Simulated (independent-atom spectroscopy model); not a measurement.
Ti₃Pd₅: photoelectron survey

Material: Ti₃Pd₅, density 9.215 g/cm³ (from a cell in the Crystallography Open Database). Peak areas are calculated for a homogeneous solid (computed cross sections, dipole angular factors, TPP-2M paths, tabulated binding energies of the elements, no chemical shifts). The TPP-2M gap parameter is set to 0, which shortens the paths if the solid is an insulator. Listed are full shells bound by more than 14 eV, with kinetic energy above 150 eV and area above 1 % of the strongest (a doublet is listed only if both partners pass the cuts on binding and kinetic energy, and then whole if its stronger partner passes 1 %); Auger lines and the 2s levels of N, O and F are left out, and shallow levels are bands in real solids.

Conditions: photon energy 1253.6 eV, 90° between source and analyser.

| binding energy (eV) | assignment | relative intensity |
| --- | --- | --- |
| 32.6 | Ti 3p | 6.4 |
| 50.9 | Pd 4p3/2 | 15.0 |
| 55.7 | Pd 4p1/2 | 7.6 |
| 58.7 | Ti 3s | 3.6 |
| 87.1 | Pd 4s | 7.2 |
| 335.2 | Pd 3d5/2 | 100.0 |
| 340.5 | Pd 3d3/2 | 68.6 |
| 453.8 | Ti 2p3/2 | 30.6 |
| 460.2 | Ti 2p1/2 | 15.6 |
| 532.3 | Pd 3p3/2 | 61.4 |
| 559.9 | Pd 3p1/2 | 29.3 |
| 560.9 | Ti 2s | 16.5 |
| 671.6 | Pd 3s | 20.5 |
